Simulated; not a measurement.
BeI2 in space group Ibam (No. 72; Be on 4a, I on 8j) at seven volumes, plane-wave PAW PBE, shape and atoms relaxed at each. One gap is withheld. The stress was relaxed only to within 0.05 GPa, so pressures of that size or smaller are not resolved and give no reliable bulk modulus.

```tsv
V (Å³/atom)	P (GPa)	gap on the k-mesh (eV)
41.252	0.13	4.17
42.612	0.09	4.19
43.972	0.05	4.21
45.331	0.00	4.23
46.691	-0.03	?
48.051	-0.03	4.26
49.411	-0.03	4.28
```

Problem. Fit the shown gaps against volume and predict the withheld one.

Solution. A parabola in y = ln(V/V₀), with V₀ = 45.997 Å³/atom as the reference volume, gives E_g = 4.24 + (0.6)y + (0)y² eV; at y = 0.0150 that is 4.25 eV. The run gave 4.25 eV.

The workflow started from a Materials Project entry (that database holds measured and hypothetical structures alike); the Crystallography Open Database files this formula in space group No. 72, but the cells were not matched. Its standing as an ambient phase is unchecked. Symmetry was held in the PBE relaxation; whether a distortion lowers the energy is not shown. The volume lies over 15 % above that of the usual cell of this phase: another minimum, or an error of the functional. A crystal of weakly bound chains computed without a dispersion correction: the cell and the soft elastic constants depend strongly on that. Scalar-relativistic: spin–orbit coupling is off unless named, which matters more the heavier the elements.

Potentials: the later of the program's two PAW sets.
